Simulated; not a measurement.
Li2O2:
Space group P6₃/mmc (No. 194); a = b = 3.123 Å, c = 7.565 Å, α = β = 90.00°, γ = 120.00°

```tsv
atom	site	symmetry	x	y	z
Li	2a	-3m.	0.0000	0.0000	0.0000
Li	2c	-6m2	0.3333	0.6667	0.2500
O	4f	3m.	0.6667	0.3333	0.1493
```

Relaxed with PBEsol.

Question: Which orbitals make up the states near the band edges in DFT-PBEsol with PAW potentials?

Answer: Top 1 eV of the valence band: O 2p 98 %. Bottom 1 eV of the conduction band: O 2p 80 %, O 2s 11 %. Projections are on Löwdin-orthogonalised atomic valence shells; empty p or d shells of many metals are not among them.

Question: Tabulate the density of states.

Answer: States/eV per cell of 8 atoms, in 0.25 eV bins, energy from the valence-band maximum.

```
E (eV)  total  O 2p  Li 2s  O 2s
------  -----  ----  -----  ----
-7.85    0.00  0.00   0.00  0.00
-7.60    0.00  0.00   0.00  0.00
-7.35    0.00  0.00   0.00  0.00
-7.10    0.00  0.00   0.00  0.00
-6.85    0.14  0.12   0.02  0.00
-6.60    1.64  1.41   0.17  0.04
-6.35    2.83  2.46   0.23  0.11
-6.10    2.36  2.07   0.14  0.13
-5.85    3.86  3.40   0.17  0.23
-5.60    3.20  2.85   0.12  0.18
-5.35    5.87  5.35   0.21  0.18
-5.10    5.04  4.58   0.16  0.20
-4.85    2.35  2.15   0.09  0.06
-4.60    2.06  1.91   0.08  0.03
-4.35    6.18  5.90   0.13  0.05
-4.10    5.99  5.81   0.06  0.03
-3.85    4.23  4.14   0.02  0.01
-3.60    2.23  2.20   0.00  0.00
-3.35    0.03  0.03   0.00  0.00
-3.10    0.00  0.00   0.00  0.00
-2.85    0.00  0.00   0.00  0.00
-2.60    0.00  0.00   0.00  0.00
-2.35    0.17  0.16   0.01  0.00
-2.10    2.86  2.66   0.07  0.02
-1.85    5.17  4.82   0.13  0.05
-1.60    2.67  2.48   0.09  0.03
-1.35    2.28  2.14   0.07  0.02
-1.10    3.12  2.98   0.05  0.02
-0.85    4.18  4.05   0.03  0.01
-0.60    4.32  4.22   0.02  0.01
-0.35    4.52  4.45   0.01  0.01
-0.10    2.70  2.67   0.00  0.00
0.15     0.00  0.00   0.00  0.00
0.40     0.00  0.00   0.00  0.00
0.65     0.00  0.00   0.00  0.00
0.90     0.00  0.00   0.00  0.00
1.15     0.00  0.00   0.00  0.00
1.40     0.00  0.00   0.00  0.00
1.65     0.00  0.00   0.00  0.00
1.90     0.00  0.00   0.00  0.00
2.15     0.01  0.01   0.00  0.00
2.40     0.35  0.25   0.03  0.06
2.65     0.80  0.61   0.06  0.11
2.90     1.58  1.26   0.07  0.18
3.15     3.06  2.55   0.09  0.29
3.40     3.08  2.59   0.09  0.27
3.65     2.09  1.78   0.06  0.17
3.90     2.34  2.05   0.04  0.17
4.15     1.86  1.66   0.02  0.13
4.40     0.83  0.74   0.01  0.05
4.65     0.00  0.00   0.00  0.00
4.90     0.00  0.00   0.00  0.00
5.15     0.00  0.00   0.00  0.00
5.40     0.00  0.00   0.00  0.00
5.65     0.00  0.00   0.00  0.00
5.90     0.00  0.00   0.00  0.00
6.15     0.14  0.00   0.10  0.02
6.40     0.28  0.01   0.20  0.04
6.65     0.60  0.04   0.37  0.11
6.90     0.82  0.07   0.48  0.16
```

Space group P6_3/mmc. The workflow started from a Materials Project entry (that database holds measured and hypothetical structures alike); the Crystallography Open Database files this formula in space group No. 194, but the cells were not matched. Whether it is the stable phase at ambient conditions was not checked. The PBEsol relaxation kept the symmetry of its start; its stability against distortions is not shown here.

Potentials: the later of the program's two PAW sets.
